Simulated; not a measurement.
The end point of a relaxation of InSe from a hypothetical orthorhombic (Pnma) start; this is not the layered, semiconducting structure of real InSe. Level of theory: PBEsol (plane waves to 420 eV, PAW, scalar-relativistic).

```cif
data_In2Se2
_chemical_formula_sum 'Se2 In2'
_space_group_name_H-M_alt 'P 1'
_space_group_IT_number 1
_cell_length_a 3.92098
_cell_length_b 3.92098
_cell_length_c 7.28134
_cell_angle_alpha 90.000
_cell_angle_beta 90.000
_cell_angle_gamma 120.000
loop_
_space_group_symop_operation_xyz
  'x, y, z'
loop_
_atom_site_label
_atom_site_type_symbol
_atom_site_fract_x
_atom_site_fract_y
_atom_site_fract_z
_atom_site_occupancy
Se1 Se 0.00000 0.00000 0.50000 1
Se2 Se 0.00000 0.00000 0.00000 1
In1 In 0.33333 0.66667 0.75000 1
In2 In 0.66667 0.33333 0.25000 1
```

**Question.** Determine the symmetry and give the standard cell with its independent sites.

**Answer.** Space group P6₃/mmc (No. 194); a = b = 3.9210 Å, c = 7.2813 Å, α = β = 90.00°, γ = 120.00°

```csv
atom,site,symmetry,x,y,z
Se,2a,-3m.,0.0000,0.0000,0.0000
In,2d,-6m2,0.6667,0.3333,0.2500
```

This is the NiAs type with the roles swapped (anti-NiAs): Se is on the Ni site and In on the As site.

**Question.** Give the shortest distances between elements (the closest pairs, up to four, under 3.6 Å).

**Answer.** In–Se 2.90 Å.

| Item | Value |
|---|---|
| Volume per atom | 24.24 Å³ |
| Band gap | no gap (metallic) |
| Density of states at the Fermi level | about 0.28 states/eV/atom (0.05 eV Fermi–Dirac broadening, 14×14×7 k-mesh) |

No spin polarisation in the result.

The run could not lose the symmetry of its start.
